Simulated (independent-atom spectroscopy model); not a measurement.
X-ray reflectivity of MoSe₂ / GaN

Calculated: specular X-ray reflectivity by Parratt recursion with Névot-Croce roughness and Henke factors; no beam divergence or background; θ is the grazing angle of incidence, not 2θ. Photon energy 8047.8 eV; layers from the top.

```
layer  density (g/cm³)  thickness (nm)  roughness of its top (nm)
MoSe₂             6.88            6.68                        0.5
  GaN             6.15       substrate                       0.47
```

(θ (°), log₁₀ R): (0.100, -0.01), (0.150, -0.02), (0.200, -0.03), (0.250, -0.04), (0.300, -0.07), (0.350, -0.45), (0.400, -0.91), (0.450, -1.22), (0.500, -1.49), (0.550, -1.75), (0.600, -1.99), (0.650, -2.22), (0.700, -2.43), (0.750, -2.61), (0.800, -2.75), (0.850, -2.86), (0.900, -2.95), (0.950, -3.03), (1.000, -3.11), (1.050, -3.21), (1.100, -3.32), (1.150, -3.44), (1.200, -3.57), (1.250, -3.71), (1.300, -3.85), (1.350, -3.97), (1.400, -4.08), (1.450, -4.16), (1.500, -4.22), (1.550, -4.27), (1.600, -4.33), (1.650, -4.39), (1.700, -4.47), (1.750, -4.56), (1.800, -4.66), (1.850, -4.78), (1.900, -4.91), (1.950, -5.04), (2.000, -5.16), (2.050, -5.25)

The reflectivity stays below one half from 0.35° on. Away from its ends the grid shows no minima deeper than 0.02 in log₁₀ R, and log₁₀ R is -5.3 at 2.05°.
